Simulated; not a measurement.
AlN:
```cif
data_Al4N4
_chemical_formula_sum 'Al4 N4'
_space_group_name_H-M_alt 'Fm-3m'
_space_group_IT_number 225
_space_group_name_Hall '-F 4 2 3'
_cell_length_a 4.07056
_cell_length_b 4.07056
_cell_length_c 4.07056
_cell_angle_alpha 90.000
_cell_angle_beta 90.000
_cell_angle_gamma 90.000
loop_
_atom_site_label
_atom_site_type_symbol
_atom_site_symmetry_multiplicity
_atom_site_Wyckoff_symbol
_atom_site_fract_x
_atom_site_fract_y
_atom_site_fract_z
_atom_site_occupancy
Al1 Al 4 a 0.00000 0.00000 0.00000 1
N1 N 4 b 0.50000 0.50000 0.50000 1
```
(The calculation used a cell of 2 atoms; values per cell refer to that cell.)

Relaxed with PBE.

Problem. Which orbitals make up the states near the band edges in DFT-PBE with PAW potentials?

Solution. Top 1 eV of the valence band: N 2p 94 %. Bottom 1 eV of the conduction band: Al 3s 75 %, N 2s 8 %, Al 3p 7 %, outside the projected shells 7 %. Projections are on Löwdin-orthogonalised atomic valence shells; empty p or d shells of many metals are not among them.

Problem. Tabulate the density of states.

Solution. States/eV per cell of 2 atoms, in 0.25 eV bins, energy from the valence-band maximum.

```csv
E (eV),total,N 2p,Al 3p,Al 3s
-7.85,0.18,0.12,0.01,0.05
-7.60,0.26,0.17,0.02,0.06
-7.35,0.34,0.22,0.03,0.08
-7.10,0.51,0.32,0.08,0.09
-6.85,0.76,0.47,0.16,0.10
-6.60,1.19,0.73,0.28,0.12
-6.35,1.27,0.79,0.26,0.13
-6.10,0.79,0.49,0.13,0.08
-5.85,0.43,0.27,0.06,0.04
-5.60,0.37,0.23,0.04,0.04
-5.35,0.51,0.33,0.09,0.04
-5.10,0.55,0.36,0.10,0.04
-4.85,0.57,0.38,0.11,0.04
-4.60,0.58,0.39,0.11,0.03
-4.35,0.59,0.41,0.11,0.03
-4.10,0.60,0.41,0.11,0.03
-3.85,0.60,0.42,0.11,0.03
-3.60,0.68,0.49,0.11,0.04
-3.35,0.75,0.55,0.11,0.04
-3.10,0.84,0.64,0.12,0.05
-2.85,1.04,0.81,0.15,0.05
-2.60,1.22,0.97,0.17,0.04
-2.35,1.21,0.99,0.16,0.03
-2.10,1.20,1.00,0.14,0.03
-1.85,1.22,1.04,0.12,0.02
-1.60,1.23,1.08,0.10,0.02
-1.35,1.26,1.14,0.08,0.01
-1.10,1.22,1.13,0.05,0.01
-0.85,0.82,0.76,0.03,0.00
-0.60,0.59,0.56,0.02,0.00
-0.35,0.42,0.40,0.01,0.00
-0.10,0.17,0.17,0.01,0.00
0.15,0.00,0.00,0.00,0.00
0.40,0.00,0.00,0.00,0.00
0.65,0.00,0.00,0.00,0.00
0.90,0.00,0.00,0.00,0.00
1.15,0.00,0.00,0.00,0.00
1.40,0.00,0.00,0.00,0.00
1.65,0.00,0.00,0.00,0.00
1.90,0.00,0.00,0.00,0.00
2.15,0.00,0.00,0.00,0.00
2.40,0.00,0.00,0.00,0.00
2.65,0.00,0.00,0.00,0.00
2.90,0.00,0.00,0.00,0.00
3.15,0.00,0.00,0.00,0.00
3.40,0.00,0.00,0.00,0.00
3.65,0.00,0.00,0.00,0.00
3.90,0.00,0.00,0.00,0.00
4.15,0.00,0.00,0.00,0.00
4.40,0.00,0.00,0.00,0.00
4.65,0.04,0.00,0.00,0.03
4.90,0.08,0.00,0.00,0.07
5.15,0.12,0.00,0.01,0.09
5.40,0.17,0.00,0.02,0.11
5.65,0.25,0.01,0.03,0.13
5.90,0.32,0.01,0.04,0.15
6.15,0.44,0.02,0.09,0.17
6.40,0.59,0.03,0.15,0.18
6.65,0.75,0.05,0.21,0.20
6.90,0.96,0.08,0.30,0.22
7.15,1.19,0.11,0.40,0.24
7.40,1.25,0.13,0.40,0.27
7.65,1.26,0.16,0.35,0.33
7.90,1.06,0.14,0.30,0.30
8.15,0.62,0.08,0.18,0.14
8.40,0.48,0.06,0.12,0.10
8.65,0.39,0.06,0.08,0.09
8.90,0.61,0.09,0.17,0.14
9.15,1.03,0.16,0.33,0.25
```

This is a known high-pressure phase of the composition, computed here at zero pressure and temperature. The cell was relaxed with PBE under the symmetry of its start; phonons on a q-mesh show no instability.

Potentials: the later of the program's two PAW sets.
